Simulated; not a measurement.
With PBE in a plane-wave PAW code, CaO in the zinc blende structure (F-43m) relaxes to a = 5.243 Å. Ca has 4 nearest neighbours from 2.27 Å (tetrahedral); O has 4 nearest neighbours from 2.27 Å (tetrahedral). Its formation energy from the elements is -266 kJ/mol of atoms, with no fitted shifts.

It is gapped at this level: 3.27 eV (indirect). The valence maximum lies at W and the conduction minimum at Γ. The electron mass is 0.43 mₑ (isotropic).

An equation-of-state fit gives a bulk modulus of 75.8 GPa.

The start of the workflow was typed in or built on a structure type; neither database checked (COD, Materials Project) lists it. It is not the phase usual at ambient conditions (space group No. 225). The cell was relaxed with PBE under the symmetry of its start; its stability against distortions is not shown here. The references are the lowest solids computed at this level, not always the standard phases (solids in place of the gases).

Potentials: the later of the program's two PAW sets.
